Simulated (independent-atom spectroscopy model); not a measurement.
Model calculation of the angle-resolved photoelectron peak ratio of a uniform film on a substrate, with effective attenuation lengths from TPP-2M inelastic mean free paths (nominal band gaps) corrected for elastic scattering by the single-scattering albedo, Dirac-Hartree-Slater cross sections, magic-angle geometry in the dipole approximation. Angles are from the surface normal. Film MgO (3.43 g/cm³) on SrTiO₃ (5.12 g/cm³), photon energy 1486.7 eV, peaks Mg 1s (film) and Ti 2p3/2 (substrate).

Attenuation lengths: 0.555 nm for the film peak in the film, 2.20 nm for the substrate peak in the film and 1.69 nm in the substrate.

Question: The model is R = R∞·[1 − exp(−d/(L_f cos θ))]/exp(−d/(L_s cos θ)), with L_f and L_s the lengths of the film and substrate peaks in the film, and R∞ = 2.248 the ratio of the two bulk signals. How thick is the film?

```tsv
emission angle (°)	film/substrate ratio
0	1.23
10	1.25
20	1.30
30	1.40
40	1.55
45	1.66
50	1.80
55	1.98
```

Answer: d = 0.35 nm. At normal emission 1 − exp(−d/L_f) = 0.468 and exp(−d/L_s) = 0.853, which gives R ≈ 1.23.
